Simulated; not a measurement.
Question: Volume from PBE minus that from HSE06 (% of the latter), each on its own relaxed cell (plane waves, PAW; no spin–orbit coupling, no Hubbard U), over 48 phases of the class «crystals with elements from indium on»: what sign and size do you expect?

Answer: Mean 2.1 %, median 2.2 %, mean absolute 2.3 %; eight in ten lie between 0.8 and 3.7 %, and 96 % are above zero.

Some cases that may be named, with their rank among the 48 from the lowest: CuI, zinc blende -0.7 % (rank 2); AgI, wurtzite 0.4 % (rank 3); MgTe, zinc blende 2.1 % (rank 22); SnTe, rock salt 2.2 % (rank 24); HgSe, zinc blende 4.0 % (rank 47); PbO2, rutile 6.9 % (rank 48).

The phases are those computed here (of each formula those with measured values and the lowest at some level), not a balanced benchmark, and neither functional is the truth. Pairs that end in unlike spin orders or unlike minima (c/a over 6 % apart, 30 % for weakly bound crystals), magnets with 4f shells, solids of gases and phases set aside for tests are left out.

2 of the phases carry moments, in the orders computed and without U.

Unstable at this level: SnTe, rock salt with PBE. All cells were relaxed under the symmetry of their starts (and spin orders); stability against distortions was not tested throughout. Named crystals with no word on spin ran without spin polarisation. Scalar-relativistic: spin–orbit coupling is off unless named, which matters more the heavier the elements.

Potentials: the later of the program's two PAW sets.

The program is a plane-wave DFT code.
